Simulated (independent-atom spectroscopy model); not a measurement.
Model calculation of the angle-resolved photoelectron peak ratio of a uniform film on a substrate, with effective attenuation lengths from TPP-2M inelastic mean free paths (nominal band gaps) corrected for elastic scattering by the single-scattering albedo, Dirac-Hartree-Slater cross sections, magic-angle geometry in the dipole approximation. Angles are from the surface normal. Film Bi₂Se₃ (6.81 g/cm³) on Si (2.33 g/cm³), photon energy 1253.6 eV, peaks Bi 4f7/2 (film) and Si 2s (substrate).

Attenuation lengths: 1.91 nm for the film peak in the film, 1.92 nm for the substrate peak in the film and 2.33 nm in the substrate.

Task: The model is R = R∞·[1 − exp(−d/(L_f cos θ))]/exp(−d/(L_s cos θ)), with L_f and L_s the lengths of the film and substrate peaks in the film, and R∞ = 3.291 the ratio of the two bulk signals. How thick is the film?

```
emission angle (°)  film/substrate ratio
                 0                  21.8
                10                  22.6
                20                  25.3
                30                  31.1
                40                  43.4
                45                  55.0
                50                  74.4
                55                   110
```

Result: d = 3.9 nm. At normal emission 1 − exp(−d/L_f) = 0.870 and exp(−d/L_s) = 0.131, which gives R ≈ 21.8.
